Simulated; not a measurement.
## Computed properties of NaCl

NaCl:
```xyz
12
Lattice="6.6804 0.0000 0.0000 -3.3402 5.7854 0.0000 0.0000 0.0000 6.9853" Properties=species:S:1:pos:R:3 pbc="T T T"
Na    -2.2270     3.8573     3.4926
Na     4.4540     0.0000     3.4926
Na     1.1132     1.9281     3.4926
Na    -1.1136     1.9289     0.0000
Na     2.2273     0.0000     0.0000
Na     2.2265     3.8565     0.0000
Cl     3.3402     1.9285     1.7465
Cl     3.3402     1.9285     5.2388
Cl     0.0000     3.8569     1.7465
Cl     0.0000     3.8569     5.2388
Cl     0.0000     0.0000     5.2393
Cl     0.0000     0.0000     1.7460
```

Space group P6_3/mmc (No. 194), NiAs type; conventional cell a = b = 3.857 Å, c = 6.985 Å, α = β = 90.00°, γ = 120.00°.

Method: plane-wave PAW PBEsol. Geometry: relaxed at this level of theory. Other levels are named where they apply.

Cell and energy:

```json
{
  "volume_per_atom": "22.50 Å³",
  "density": "2.16 g/cm³",
  "Formation energy from the elements (no fitted shifts)": "-169 kJ/mol of atoms"
}
```

Electronic structure:

```json
{
 "band_gap": "4.39 eV (direct)",
 "valence_band_maximum": "at Γ",
 "conduction_band_minimum": "at Γ",
 "electron_effective_mass": "0.39 mₑ (isotropic)",
 "HSE06 gap on the PBEsol cell": "5.87 eV"
}
```

Mechanics:

```json
{
 "Bulk modulus (Birch–Murnaghan fit)": "24.5 GPa",
 "Pressure derivative B′": "4.6",
 "mechanical_stability": "stable (all eigenvalues of C positive)",
 "hill_bulk_and_shear_moduli": "24.9 and 12.9 GPa",
 "Young's modulus": "32.9 GPa",
 "Poisson's ratio": "0.28",
 "debye_temperature_from_the_elastic_constants": "287 K"
}
```

Dielectric response:

```json
{
  "Electronic dielectric constant ε∞ (DFPT)": "2.53 (xx = yy), 2.59 (zz)",
  "Static dielectric constant ε0 (ions relaxed, cell fixed)": "6.64 (xx = yy), 6.84 (zz)",
  "Born charges (a third of the trace)": "Na +1.11, Cl -1.11 e"
}
```

Phonons:

```json
{
  "Highest zone-centre frequency (without LO–TO term)": "217 cm⁻¹",
  "zone_centre_stability": "no imaginary mode at Γ",
  "dynamical_stability_on_the_path": "stable (no imaginary branch)",
  "zero_point_energy": "25.3 meV/atom",
  "Vibrational entropy at 300 K": "37.6 J/(K·mol of atoms)"
}
```

The first step of the workflow began from a Materials Project structure, measured or hypothetical; the Crystallography Open Database copy checked does not list it. It is not the phase usual at ambient conditions (space group No. 225). The PBEsol relaxation kept the symmetry of its start. Point labels and valley counts follow the cell and symmetry of the run, lower than the named group. The references are the lowest solids computed at this level, not always the standard phases (solids in place of the gases).

Potentials: the earlier of the program's two PAW sets. The files were generated under PBE; for other functionals the program regenerates the frozen cores, and for LDA and PBEsol the local potential too.
